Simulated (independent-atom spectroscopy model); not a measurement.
Tl₂MoO₄: photoelectron survey

Material: Tl₂MoO₄, density 6.855 g/cm³ (from a cell in the Crystallography Open Database). Simulated survey. Each area is atoms × Dirac-Hartree-Slater cross section × dipole angular factor (unpolarised light) × TPP-2M mean free path, with flat transmission and tabulated elemental binding energies, so there are no chemical shifts. The TPP-2M gap parameter is set to 0, which shortens the paths if the solid is an insulator. At this photon energy non-dipole terms are ignored and TPP-2M is extrapolated. Listed are full shells bound by more than 14 eV, with kinetic energy above 150 eV and area above 1 % of the strongest (a doublet is listed only if both partners pass the cuts on binding and kinetic energy, and then whole if its stronger partner passes 1 %); Auger lines and the 2s levels of N, O and F are left out, and shallow levels are bands in real solids.

Conditions: photon energy 9251.7 eV, 54.7° between source and analyser.

Peaks as binding energy (eV) (assignment, relative intensity): 73.5 (Tl 5p3/2, 5.8), 94.6 (Tl 5p1/2, 3.6), 117.8 (Tl 4f7/2, 2.3), 122.2 (Tl 4f5/2, 1.9), 136.0 (Tl 5s, 3.5), 385.0 (Tl 4d5/2, 20.9), 394.0 (Mo 3p3/2, 4.7), 405.7 (Tl 4d3/2, 16.1), 411.6 (Mo 3p1/2, 2.7), 506.3 (Mo 3s, 5.2), 532.0 (O 1s, 4.0), 609.5 (Tl 4p3/2, 30.6), 720.5 (Tl 4p1/2, 17.9), 846.2 (Tl 4s, 15.2), 2389.0 (Tl 3d5/2, 82.5), 2485.0 (Tl 3d3/2, 62.5), 2520.0 (Mo 2p3/2, 24.6), 2625.0 (Mo 2p1/2, 13.9), 2866.0 (Mo 2s, 22.1), 2957.0 (Tl 3p3/2, 100.0), 3416.0 (Tl 3p1/2, 53.3), 3704.0 (Tl 3s, 38.4).
